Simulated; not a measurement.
Bi2Se3, one structure, two calculations

Cell: an entry of the Crystallography Open Database (COD), ions relaxed with PBE at fixed cell.

```
CELL_PARAMETERS angstrom
2.07150 1.19598 9.54533
-2.07150 1.19598 9.54533
0.00000 -2.39196 9.54533
ATOMIC_POSITIONS crystal
Bi 0.40061 0.40061 0.40061
Bi 0.59939 0.59939 0.59939
Se 0.00000 0.00000 0.00000
Se 0.21115 0.21115 0.21115
Se 0.78885 0.78885 0.78885
```

Atoms are numbered from 1 in the order listed; like atoms form one site, named after its first atom.

First run. Method: Kohn–Sham DFT, PBE, plane waves and PAW, scalar-relativistic, 420 eV cutoff, Γ-centred 9×9×9 k-points, Fermi–Dirac smearing 0.02 eV.

```json
{"site": "Bi", "atom": "1", "V_zz (10²¹ V/m²)": "0.67", "η": "0.00"}
{"site": "Se3", "atom": "3", "V_zz (10²¹ V/m²)": "7.30", "η": "0.00"}
{"site": "Se4", "atom": "4", "V_zz (10²¹ V/m²)": "-1.25", "η": "0.00"}
```

Second run. The same atoms and settings, except that the functional is LDA.

Task: What does the second run give?

Result: 

```csv
site,atom,V_zz,η,change of V_zz
Bi,1,0.62,0.00,-0.05
Se3,3,7.24,0.00,-0.06
Se4,4,-1.13,0.00,+0.12
```

The largest change of V_zz is on Se4, from -1.25 to -1.13. In per cent, |V_zz| changes by -1 on Se (all sites that start above 2).

Spin–orbit coupling is left out, which by the program's warning shifts gradients at and beside heavy atoms such as Bi by some per cent, and by up to a factor of two.
For the first run: With a gap of 0.2 eV on this mesh, small gradients can still move by 0.1 × 10²¹ V/m² or more as the k-mesh gets denser.
For the second run: The run finds no gap above 0.1 eV (a metal, or nearly one), so the gradients can move by 10 % or more with the k-mesh. Semilocal functionals make gaps too small and can close them, so the real compound need not be a metal.

Of two timed runs behind this (inputs of 5 atoms), the shorter took 10 s of wall time and the longer 24 s, on 4 threads of Intel Xeon Platinum 8259CL (Skylake/Cascade Lake). Launch command: `dft run input.yaml --threads 4 --pin off --max-ram 10240MiB --backend cpu --events-out ev --progress --plain --runs-dir out`. The hosts were shared, so the times are rough. The program was a development build.
